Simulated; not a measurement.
Input:

Input:
```yaml
crystal:
  lattice:
    - [-2.0294754803, 2.0294754803, 4.9040982406]
    - [2.0294754803, -2.0294754803, 4.9040982406]
    - [2.0294754803, 2.0294754803, -4.9040982406]
  atoms:
    - { symbol: Ce, position: [0.0, 0.0, 0.0] }
    - { symbol: P, position: [0.3712575149, 0.3712575149, 0.0] }
    - { symbol: P, position: [0.6287424851, 0.6287424851, 0.0] }
    - { symbol: Ru, position: [0.75, 0.25, 0.5] }
    - { symbol: Ru, position: [0.25, 0.75, 0.5] }
kpoints:
  mp_grid: { grid: [14, 14, 14] }
hamiltonian:
  xc: r2scan
  pseudopotentials: { kind: paw }
magnetization: { spin_polarized: true }
scf:
  occupations: { method: gaussian, width: 0.05 }
relax:
  f_tol: 0.01
  max_steps: 60
  cell: { stress_tol: 0.015 }
output: { eigenvalues: true, populations: true }
```

Output (shortened):

```
Ce: projections on atomic orbitals take those of the free atom [Kr 4d10] 4f1 5s2 5p6 5d1 6s2, of charge +0.00 (hamiltonian.pseudopotentials.projection_atoms) …
Pseudopotential: Ce, paw, valence charge 12
Pseudopotential: P, paw, valence charge 5
Pseudopotential: Ru, paw, valence charge 16
Functional definition: r2SCAN
Crystal: 5 atoms, lattice volume = 80.795 Å³
Basis set: ecut = 500 eV, 2097 PW (Γ), exchange–correlation on 180×180×180 points (64 copies of the dense FFT grid, shifted against one another)
Bands: 37, of which v1, the nominal top of the filled ones, is band 27 counted from 1 (26 counted from 0)
Symmetry: 16 space group operations
Space group: I4/mmm (ITA 139), of the structure as read, at distance tolerance 4.3e-5 Å
k-points: 244 of 2744
Mixer restart at iter 1: flushing history
spin=Collinear: Kerker preconditioning applied to the charge; magnetization (m = ρ↑ − ρ↓) channel mixes plain (no charge-response kernel on spin).
Mixer restart at iter 5: flushing history
Mixer restart at iter 14: flushing history
Mixer restart at iter 15: flushing history
Mixer restart at iter 16: flushing history
Mixer restart at iter 19: flushing history
Mixer restart at iter 21: flushing history
Mixer restart at iter 29: flushing history
SCF 1 converged in 37 iterations: F = -19895.018412 eV  dr2 = 7.79e-9
relax step   1: F+E_penalty+E_count = -19895.01841212 eV  Δ(F+E_penalty+E_count) = +0.000e0 eV  max|allowed force component| = 6.702e-4 eV/Å  Δτ_max = 0.0000 Å  P = -0.061 GPa  Ω = 80.795 Å³  (37 SCF iters, dr2 threshold 1.00e-7 eV, accepted)
Crystal: 5 atoms, lattice volume = 80.756 Å³
spin=Collinear: Kerker preconditioning applied to the charge; magnetization (m = ρ↑ − ρ↓) channel mixes plain (no charge-response kernel on spin).
SCF 2 converged in 10 iterations: F = -19895.018434 eV  dr2 = 7.97e-11
relax step   2: F+E_penalty+E_count = -19895.01843376 eV  Δ(F+E_penalty+E_count) = -2.164e-5 eV  max|allowed force component| = 3.175e-3 eV/Å  Δτ_max = 0.0002 Å  P = +0.019 GPa  Ω = 80.756 Å³  energy of the carried Pulay correction = +1.513e-5 eV  (10 SCF …
Crystal: 5 atoms, lattice volume = 80.759 Å³
spin=Collinear: Kerker preconditioning applied to the charge; magnetization (m = ρ↑ − ρ↓) channel mixes plain (no charge-response kernel on spin).
SCF 3 converged in 7 iterations: F = -19895.018434 eV  dr2 = 3.92e-10
relax step   3: F+E_penalty+E_count = -19895.01843367 eV  Δ(F+E_penalty+E_count) = +9.076e-8 eV  max|allowed force component| = 3.468e-3 eV/Å  Δτ_max = 0.0000 Å  P = +0.007 GPa  Ω = 80.759 Å³  energy of the carried Pulay correction = +1.374e-5 eV  (7 SCF …
Crystal: 5 atoms, lattice volume = 80.758 Å³
spin=Collinear: Kerker preconditioning applied to the charge; magnetization (m = ρ↑ − ρ↓) channel mixes plain (no charge-response kernel on spin).
SCF 4 converged in 13 iterations: F = -19895.018435 eV  dr2 = 1.84e-12
relax step   4: F+E_penalty+E_count = -19895.01843497 eV  Δ(F+E_penalty+E_count) = -1.299e-6 eV  max|allowed force component| = 1.642e-3 eV/Å  Δτ_max = 0.0002 Å  P = +0.000 GPa  Ω = 80.758 Å³  energy of the carried Pulay correction = +1.418e-5 eV  (13 SCF iters, accepted)
Crystal: 5 atoms, lattice volume = 80.758 Å³
spin=Collinear: Kerker preconditioning applied to the charge; magnetization (m = ρ↑ − ρ↓) channel mixes plain (no charge-response kernel on spin).
SCF 5 converged in 20 iterations: F = -19895.018420 eV  dr2 = 1.48e-12
relax step   5: F+E_penalty+E_count = -19895.01842031 eV  Δ(F+E_penalty+E_count) = +1.466e-5 eV  max|allowed force component| = 1.641e-3 eV/Å  Δτ_max = 0.0000 Å  P = +0.000 GPa  Ω = 80.758 Å³  stress off target by 1.83e-3 GPa  SCF on the basis re-selected at …
the relaxation's final electronic state is not compared with the one that a single-point calculation of its input finds at the relaxed geometry …
SCF converged after 20 iterations
Stability not checked (another_mixer)
Magnetization: 0.6380 μB (27.3190 up, 26.6810 down)
Absolute magnetization: 0.9128 μB (∫|ρ↑−ρ↓|, with the PAW one-centre terms)
Spin contamination: 0.1018 ħ² per cell (⟨S²⟩ above its minimum at these occupations)
Per-site moments (μB) at R_I (Å): [(0.7054511031383338, 1.2932251509010184), (-0.005288905318918959, 0.9702818411628411), (-0.005288905318919018, 0.9702818411628417), (-0.056398000722693034, 0.9702818411628411), (-0.05639800072269298, 0.9702818411628411)]
Free energy (F): -19895.018420 eV
Harris-Foulkes:  -19895.018420 eV  (|F-HF|=0.00e0)
Internal energy: -19895.015300 eV  (E = F + TS)
E sigma→0 (E₀):  -19895.016860 eV
Entropy (-TS):   -0.003120 eV (-0.624 meV/atom)
Fermi energy:    17.576465 eV
--- Per-component energies (eV) ---
  E_band       = -208.107572
  E_kinetic    = 1557.629993
  E_local      = -4257.765441  (includes V_loc(G=0)·N_el)
  E_nonlocal   = 705.294420
  E_hartree    = 1553.913306
  E_xc         = -711.794227
  E_vxc        = -952.634115  (∫ρ·V_xc dr)
  E_paw        = -13606.027928  (= ΣΔE_a)
  E_vpaw       = -427.470706  (= ΣTr[D̂ρ^β])
  E_aug_tail   = 0.000185  (compensation charges beyond the density's cutoff)
  E_vtau       = 59.011457  (kinetic-family band-sum trace: ∫τ·v_τ [+ j·A + Jᵃ·Aᵃ] dr)
  E_ewald      = -5135.544390
  E_core_change = -0.721219  (= ΣΔE_core)
  E_smearing   = -0.003120  (= −TS)
  E_closure    = 0.000000  (closes the sum)
  Σ components = -19895.018420   (vs F -19895.018420, Δ=0.00e0)
--- Forces (eV/Å), atoms counted from 1 ---
  atom   1  Ce     0.00000000     0.00000000     0.00000000
  atom   2  P      0.00000000     0.00000000     0.00164140
  atom   3  P      0.00000000     0.00000000    -0.00164140
  atom   4  Ru     0.00000000     0.00000000     0.00000000
  atom   5  Ru     0.00000000     0.00000000     0.00000000
  max |Σ_I F_I| component: 6.07e-18 eV/Å
--- Stress (GPa, compression-positive) ---
       -0.000474       0.000000       0.000000
        0.000000      -0.000474       0.000000
        0.000000       0.000000       0.001828
  P = ⅓ Tr σ = 0.0003 GPa (0.003 kbar)
--- Band table (eV; the first three rows and the last of 488) ---
  k-point 0 ↑: bands = ["-57.4424", "-57.3826", "-26.9164", "-26.9164", "-26.6393", "-26.6148", "-26.6148", "-26.5588", "-18.3789", "-0.9064", "-0.7236", "-0.7236", "3.5573", "6.0495", "9.6207", "11.7336", "11.7336", "12.6357", "13.6405", "13.6409", …
  k-point 1 ↑: bands = ["-57.4409", "-57.3841", "-26.9189", "-26.9001", "-26.6372", "-26.6326", "-26.6131", "-26.5607", "-18.3763", "-0.9019", "-0.7654", "-0.7389", "3.6699", "6.0671", "9.7241", "11.5422", "11.7964", "12.7665", "13.2358", "13.4428", …
  k-point 2 ↑: bands = ["-57.4368", "-57.3882", "-26.9258", "-26.8543", "-26.6822", "-26.6313", "-26.6086", "-26.5660", "-18.3691", "-0.8897", "-0.8646", "-0.7816", "3.9552", "6.1164", "9.9815", "11.1841", "11.9739", "12.9218", "12.9656", "13.0486", …
  k-point 243 ↓: bands = ["-57.5028", "-57.4431", "-26.9738", "-26.9738", "-26.7232", "-26.6729", "-26.6729", "-26.6405", "-17.9932", "-0.8320", "-0.3944", "-0.3944", "4.2922", "5.3711", "10.1160", "11.5348", "11.5348", "12.6516", "12.8286", "13.1410", …
--- Relaxed structure (4 steps of the walk, 4 accepted, 1 SCFs on fresh bases) ---
  F+E_penalty+E_count = -19895.01842031 eV   max|allowed force component| = 1.641e-3 eV/Å   (the final SCF, on the basis selected at the relaxed cell)
  cell:  # Å, volume = 80.7575 Å³
    - [-2.0293542040843278, 2.0293542040843278, 4.902384670536452]
    - [2.0293542040843278, -2.0293542040843278, 4.902384670536452]
    - [2.0293542040843278, 2.0293542040843278, -4.902384670536452]
  atoms:
    - { symbol: Ce, position: [0.0, 0.0, 0.0] }
    - { symbol: P, position: [0.3713034428834449, 0.3713034428834449, 0.0] }
    - { symbol: P, position: [0.6286965571165549, 0.6286965571165549, 0.0] }
    - { symbol: Ru, position: [0.75, 0.25000000000000006, 0.5] }
    - { symbol: Ru, position: [0.25000000000000006, 0.75, 0.5] }
--- Löwdin populations: 5 sites ---
  site symbol       q [e]    m [muB]
     0     Ce     11.9715     0.7778
     1      P      4.8194    -0.0091
     2      P      4.8194    -0.0091
     3     Ru     15.9621    -0.0628
     4     Ru     15.9621    -0.0628
  spilling = 0.008622 (of n_electrons = 54.000000)
```

Cost: roughly 24 core-minutes on shared cores.

The first step of the workflow began from a Materials Project structure, measured or hypothetical; the Crystallography Open Database copy checked does not list it. Whether it is the stable phase at ambient conditions was not checked. The cell was relaxed with r²SCAN under the symmetry of its start; its stability against distortions is not shown here. The run started spin-polarised, from site moments left out of the input above, and ended ferromagnetic, the only order run, not a proven ground state. Caveat: open 4f shells can settle in a state that is not the lowest. No Hubbard U is applied. Spin–orbit coupling is left out wherever it is not named.

Potentials: the later of the program's two PAW sets.

The program is a plane-wave DFT code.
